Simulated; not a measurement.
Polymorphs of Te, each relaxed with r²SCAN+D4 in a plane-wave PAW code:

A: P2_12_12
a = 5.1116 Å, b = 8.1723 Å, c = 3.1517 Å, α = β = γ = 90.00°

| atom | site | symmetry | x | y | z |
|---|---|---|---|---|---|
| Te | 4c | 1 | 0.7971 | 0.1095 | 0.2450 |

B: Pbam
a = 4.4751 Å, b = 9.0602 Å, c = 3.1722 Å, α = β = γ = 90.00°

| atom | site | symmetry | x | y | z |
|---|---|---|---|---|---|
| Te | 4h | ..m | 0.2722 | 0.3756 | 0.5000 |

Order them by energy per atom at 0 K (lowest first) at the level r²SCAN+D4.

B (+0 meV/atom), A (+52 meV/atom)

Not the usual ambient phase: A; B. All cells were relaxed under the symmetry of their starts (and spin orders); A has one weakly imaginary mode at Γ (8.8i cm⁻¹), so it may relax further once its symmetry is broken; B's stability against distortions is not shown. Scalar-relativistic: spin–orbit coupling is off unless named, which matters more the heavier the elements.

Energies hold the estimated change up to a 700 eV cutoff; steps of a few meV lie near the error of the meshes.

Potentials: the later of the program's two PAW sets.
